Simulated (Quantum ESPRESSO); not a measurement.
pw.x input (Quantum ESPRESSO 7.5; PBE, PseudoDojo standard norm-conserving files, scalar-relativistic):

```
&CONTROL
  calculation = 'scf'
  pseudo_dir = './pseudo'
  outdir = './out'
  tprnfor = .true.
  tstress = .true.
/
&SYSTEM
  ibrav = 0
  nat = 4
  ntyp = 2
  ecutwfc = 78.0
  ecutrho = 312.0
  occupations = 'smearing'
  smearing = 'fd'
  degauss = 0.002
  nbnd = 22
/
&ELECTRONS
  conv_thr = 4e-10
/
ATOMIC_SPECIES
Si 28.0850 Si.upf
Ge 72.6300 Ge.upf
CELL_PARAMETERS angstrom
  3.902383396828   0.000000000000   0.000000000000
 -1.951191698414   3.379563156960   0.000000000000
  0.000000000000   0.000000000000   6.434069920000
ATOMIC_POSITIONS crystal
Si   0.666666667000   0.333333333000   0.874703370100
Si   0.333333333667   0.666666666333   0.374703370100
Ge   0.666666667000   0.333333333000   0.500296629900
Ge   0.333333333667   0.666666666333   0.000296629900
K_POINTS automatic
9 9 4 0 0 0
```

End of the output:

```
     total energy              =    -374.19709376 Ry
     estimated scf accuracy    <          3.8E-09 Ry
     total energy              =    -374.19709376 Ry
     estimated scf accuracy    <          1.4E-09 Ry
[...]
     the Fermi energy is     8.4806 ev
!    total energy              =    -374.19709376 Ry
     estimated scf accuracy    <          4.8E-12 Ry
     smearing contrib. (-TS)   =      -0.00000018 Ry
     internal energy E=F+TS    =    -374.19709358 Ry
     The total energy is F=E-TS. E is the sum of the following terms:
     one-electron contribution =    -199.64880092 Ry
     hartree contribution      =     121.76499251 Ry
     xc contribution           =     -93.50099424 Ry
     ewald contribution        =    -202.81229094 Ry
     convergence has been achieved in   9 iterations
     Forces acting on atoms (cartesian axes, Ry/au):
     atom    1 type  1   force =     0.00000000   -0.00000000   -0.00050068
     atom    2 type  1   force =     0.00000000   -0.00000000   -0.00050068
     atom    3 type  2   force =     0.00000000    0.00000000    0.00050068
     atom    4 type  2   force =     0.00000000    0.00000000    0.00050068
     Total force =     0.001001     Total SCF correction =     0.000000
     Computing stress (Cartesian axis) and pressure
          total   stress  (Ry/bohr**3)                   (kbar)     P=       26.53
   0.00017549  -0.00000000   0.00000000           25.82       -0.00        0.00
  -0.00000000   0.00017549   0.00000000           -0.00       25.82        0.00
   0.00000000   0.00000000   0.00019012            0.00        0.00       27.97
```
In a gapped system the printed Fermi energy is only some level inside the gap.

Spin-orbit coupling is not included.

Geometry relaxed with PBEsol.
